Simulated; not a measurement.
GaAgSe$_{2}$:
```
GaAgSe2
1.0
   -3.01445     3.01445     5.53170
    3.01445    -3.01445     5.53170
    3.01445     3.01445    -5.53170
Ag Ga Se
2 2 4
Direct
  0.75000   0.25000   0.50000
  0.00000   0.00000   0.00000
  0.25000   0.75000   0.50000
  0.50000   0.50000   0.00000
  0.15858   0.12500   0.53358
  0.59142   0.62500   0.46642
  0.37500   0.84142   0.96642
  0.87500   0.40858   0.03358
```

Relaxed with HSE06. Special points in fractions of this cell's reciprocal vectors: Γ (0.000, 0.000, 0.000); X (0.000, 0.000, 0.500); P (0.250, 0.250, 0.250); N (0.000, 0.500, 0.000); M (0.500, 0.500, -0.500); S (0.324, 0.676, -0.324); S0 (-0.324, 0.324, 0.324); R (-0.148, 0.148, 0.500); G (0.500, 0.500, -0.148).

### Question
List the band energies nearest the valence-band maximum at these points for the unnamed program at the HSE06 level (PAW).

### Answer
In eV from the valence-band maximum; about four levels below and three above (degenerate sets whole), none deeper than 8.9 eV; points with the same levels are listed once.

```
k                         below                above
-  ----------------------------  -------------------
Γ  -1.96 -1.96 -0.25 -0.25 0.00       1.39 3.39 4.00
X       -0.90 -0.90 -0.54 -0.54  2.70 2.70 4.55 4.55
P       -0.95 -0.95 -0.74 -0.74  3.06 3.06 4.19 4.19
N       -1.66 -1.46 -0.86 -0.43       3.36 3.88 4.70
M       -1.49 -1.49 -0.94 -0.94  3.55 3.55 3.71 3.71
S       -1.72 -1.57 -0.72 -0.35       3.38 3.79 3.94
R       -0.97 -0.97 -0.65 -0.65  2.95 2.95 4.89 4.89
```

Space group I-42d (chalcopyrite). The HSE06 relaxation kept the symmetry of its start. The run is not spin-polarised. The hybrid was solved on a coarse mesh, the path and, where they were found, the r²SCAN edge points; its band edges are the extreme levels among these. Scalar-relativistic: spin–orbit coupling is off unless named, which matters more the heavier the elements.

Potentials: the later of the program's two PAW sets.
